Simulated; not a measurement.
SmGa$_{2}$:
```yaml
crystal:
  lattice:
    - [4.44716, 0.00000, 0.00000]
    - [-2.22358, 3.85135, 0.00000]
    - [0.00000, 0.00000, 3.67811]
  atoms:
    - { symbol: Sm, position: [0.00000, 0.00000, 0.00000], spin: 6.0 }
    - { symbol: Ga, position: [0.33333, 0.66667, 0.50000] }
    - { symbol: Ga, position: [0.66667, 0.33333, 0.50000] }
```

Relaxed with PBEsol. Special points in fractions of this cell's reciprocal vectors: Γ (0.000, 0.000, 0.000); M (0.500, 0.000, 0.000); K (0.333, 0.333, 0.000); A (0.000, 0.000, 0.500); L (0.500, 0.000, 0.500); H (0.333, 0.333, 0.500).

Task: List the band energies nearest the Fermi level at these points for plane-wave PAW PBEsol.

Result: In eV from the Fermi level; about four levels below and three above (degenerate sets whole), none deeper than 8.9 eV; points with the same levels are listed once.

```csv
k,below,above
Γ ↑,-0.23 -0.23 -0.23 -0.22 -0.22,0.63 2.12 3.74 3.74
M ↑,-0.25 -0.20 -0.19 -0.02,0.15 0.75 2.95
K ↑,-0.26 -0.26 -0.23 -0.23 -0.01,1.62 1.62 1.64
A ↑,-0.24 -0.22 0.00 0.00,0.03 0.03 1.07
L ↑,-0.26 -0.21 -0.01 -0.01,0.07 2.43 4.10
H ↑,-0.43 -0.33 -0.28 -0.28,0.00 0.01 0.01
Γ ↓,-1.47 -1.47 -0.71,0.68 1.68 2.76 2.76
M ↓,-6.88 -6.47 -1.22 -0.69,1.19 3.07 3.21
K ↓,-6.33 -6.33 -3.60,1.95 1.95 2.31
A ↓,-7.52 -3.88,0.21 0.21 0.64 0.64
L ↓,-4.66 -2.20 -1.53 -0.95,2.43 3.48 3.49
H ↓,-6.21 -6.21 -1.41 -1.01 -1.01,2.99 3.07 3.07
```

Space group P6/mmm. The workflow started from an entry of the Crystallography Open Database (COD). Its standing as an ambient phase is unchecked. The PBEsol relaxation moved the cell far from the measured one (a = 4.235 Å, c = 4.183 Å), shortening c strongly and lengthening a, so these levels belong to the computed cell and not to the measured structure. Symmetry was held in the relaxation; its stability against distortions is not shown here. Magnetic state: ferromagnetic, the only order run, not a proven ground state. The cell computed holds one magnetic atom, so no antiferromagnetic order was within reach. The 4f shell is in the valence, and the state reached may lie above the lowest one. The program gave a warning on the electronic state, which may not be the lowest. No Hubbard U is applied, and semilocal functionals tend to place partly filled 4f bands at the Fermi level, so the flat levels there are no guide to measured 4f energies. Spin–orbit coupling is left out wherever it is not named.

Potentials: the later of the program's two PAW sets.
